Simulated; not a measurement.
An input:

Input:
```yaml
crystal:
  lattice:
    - [1.8709198073, -7.3224463227, 0.0]
    - [1.8709198073, 7.3224463227, 0.0]
    - [0.0, 0.0, 3.7102280865]
  atoms:
    - { symbol: Hf, position: [0.1049017667, 0.8950982333, 0.75] }
    - { symbol: Hf, position: [0.8950982333, 0.1049017667, 0.25] }
    - { symbol: Ge, position: [0.4393306009, 0.5606693991, 0.75] }
    - { symbol: Ge, position: [0.5606693991, 0.4393306009, 0.25] }
    - { symbol: Ge, position: [0.2502908066, 0.7497091934, 0.25] }
    - { symbol: Ge, position: [0.7497091934, 0.2502908066, 0.75] }
kpoints:
  mp_grid: { grid: [11, 11, 11] }
  band_path:
    path:
      - [[0.0, 0.0, 0.0], [-0.5, 0.5, 0.0], [-0.2663206691, 0.7336793309, 0.0]]  # Γ-Y-C_0
      - [[0.2663206691, 0.2663206691, 0.0], [0.0, 0.0, 0.0], [0.0, 0.0, 0.5], [0.2663206691, 0.2663206691, 0.5]]  # Σ_0-Γ-Z-A_0
      - [[-0.2663206691, 0.7336793309, 0.5], [-0.5, 0.5, 0.5], [-0.5, 0.5, 0.0]]  # E_0-T-Y
      - [[0.0, 0.0, 0.0], [0.0, 0.5, 0.0], [0.0, 0.5, 0.5], [0.0, 0.0, 0.5], [-0.5, 0.5, 0.5]]  # Γ-S-R-Z-T
    npoints: 10
basis: { xc_grid: 2 }
hamiltonian:
  xc: lda
  pseudopotentials: { kind: paw }
scf:
  n_extra_bands: 12
  convergence: { dr2_threshold: 0.0000000001 }
  occupations: { method: gaussian, width: 0.05 }
checkpoint: { write: metal.run }
output:
  forces: true
  stress: true
  eigenvalues: true
  cutoff_correction: 700 eV
  dos:
    e_range: [-15.0, 12.0]
    de: 0.05
    nscf_kmesh: { grid: [17, 17, 17] }
    projected: { site_lists: { cell: [Ge, Hf] } }
```

How many symmetry operations and irreducible k-points will the run report?

8 operations, 216 of 1331 k-points.

With a cutoff of 420 eV, how many plane waves at Γ?

1983.

It took roughly 6 core-minutes on shared server cores.

Space group Cmcm. The workflow started from a Materials Project entry (that database holds measured and hypothetical structures alike); the Crystallography Open Database files this formula in space group No. 63, but the cells were not matched. Whether it is the stable phase at ambient conditions was not checked. Symmetry was held in the LDA relaxation; its stability against distortions is not shown here. The run is not spin-polarised. Scalar-relativistic: spin–orbit coupling is off unless named, which matters more the heavier the elements.

Potentials: the later of the program's two PAW sets.

The program is a plane-wave DFT code.
